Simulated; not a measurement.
Ag:
Space group Im-3m (No. 229); a = b = c = 3.226 Å, α = β = γ = 90.00°

```
atom  site  symmetry       x       y       z
----  ----  --------  ------  ------  ------
Ag      2a      m-3m  0.0000  0.0000  0.0000
```
(The calculation used a cell of 1 atom; values per cell refer to that cell.)

Relaxed with PBEsol.

### Question
Which orbitals make up the states near the Fermi level in DFT-PBEsol with PAW potentials?

### Answer
Within 0.5 eV of the Fermi level: Ag 5s 51 %, Ag 4d 18 %, outside the projected shells 31 %. Projections are on Löwdin-orthogonalised atomic valence shells; empty p or d shells of many metals are not among them.

### Question
Tabulate the density of states.

### Answer
States/eV per cell of 1 atom, in 0.25 eV bins, energy from the Fermi level.

```csv
E (eV),total,Ag 4d,Ag 5s
-7.85,0.03,0.00,0.03
-7.60,0.06,0.00,0.05
-7.35,0.08,0.00,0.08
-7.10,0.11,0.00,0.10
-6.85,0.14,0.01,0.12
-6.60,0.21,0.04,0.16
-6.35,1.28,0.93,0.34
-6.10,2.20,1.78,0.41
-5.85,3.32,2.97,0.33
-5.60,3.54,3.39,0.13
-5.35,3.36,3.30,0.04
-5.10,2.04,1.97,0.05
-4.85,2.38,2.21,0.14
-4.60,2.29,2.06,0.19
-4.35,1.54,1.41,0.10
-4.10,1.85,1.76,0.07
-3.85,3.72,3.64,0.06
-3.60,4.81,4.77,0.03
-3.35,4.00,3.93,0.05
-3.10,2.04,1.95,0.08
-2.85,1.89,1.80,0.08
-2.60,0.77,0.68,0.08
-2.35,0.22,0.12,0.09
-2.10,0.22,0.11,0.11
-1.85,0.22,0.09,0.11
-1.60,0.22,0.09,0.12
-1.35,0.23,0.08,0.13
-1.10,0.23,0.07,0.13
-0.85,0.24,0.07,0.14
-0.60,0.25,0.06,0.14
-0.35,0.26,0.06,0.14
-0.10,0.28,0.05,0.14
0.15,0.28,0.05,0.14
0.40,0.28,0.04,0.13
0.65,0.27,0.04,0.13
0.90,0.27,0.03,0.12
1.15,0.26,0.03,0.11
1.40,0.25,0.03,0.11
1.65,0.24,0.02,0.10
1.90,0.23,0.02,0.09
2.15,0.22,0.02,0.08
2.40,0.21,0.01,0.07
2.65,0.20,0.01,0.07
2.90,0.19,0.01,0.06
3.15,0.17,0.01,0.05
3.40,0.16,0.01,0.05
3.65,0.14,0.01,0.04
3.90,0.13,0.00,0.03
4.15,0.11,0.00,0.03
4.40,0.34,0.02,0.22
4.65,0.41,0.03,0.27
```

The workflow started from a Materials Project entry (that database holds measured and hypothetical structures alike); the Crystallography Open Database copy checked does not list it. It is not the phase usual at ambient conditions (space group No. 225). Symmetry was held in the PBEsol relaxation. At this level the phase is mechanically unstable. No spin polarisation was allowed. Scalar-relativistic: spin–orbit coupling is off unless named, which matters more the heavier the elements.

Potentials: the earlier of the program's two PAW sets. The files were generated under PBE; for other functionals the program regenerates the frozen cores, and for LDA and PBEsol the local potential too.
